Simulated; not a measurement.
Values for one crystal, relaxed and computed with PBEsol in a plane-wave PAW code; other levels are named.

- Volume per atom: 18.36 Å³
- Electronic character: metallic (no gap)
- Zone-centre stability: no imaginary mode at Γ
- Mechanical stability: unstable (C has a negative eigenvalue)
- Highest zone-centre frequency: 30.0 meV
- Pressure derivative B′: 3.8
- Gap with spin–orbit coupling: none (metallic)

Which compound is it?
A. TaMo, rock salt
B. MoPd, L1₀ or tetragonal B2
C. TaGa3, Cu3Au type
D. AlPd, rock salt

A, TaMo, rock salt

Space group Fm-3m (rock salt). The start of the workflow was typed in or built on a structure type; neither database checked (COD, Materials Project) lists it. Whether it is the stable phase at ambient conditions was not checked. Symmetry was held in the PBEsol relaxation. No spin polarisation was allowed. Its formation energy is positive at this level, so the cell may be metastable or incomplete. Scalar-relativistic: spin–orbit coupling is off unless named, which matters more the heavier the elements.

Potentials: the earlier of the program's two PAW sets. The files were generated under PBE; for other functionals the program regenerates the frozen cores, and for LDA and PBEsol the local potential too.
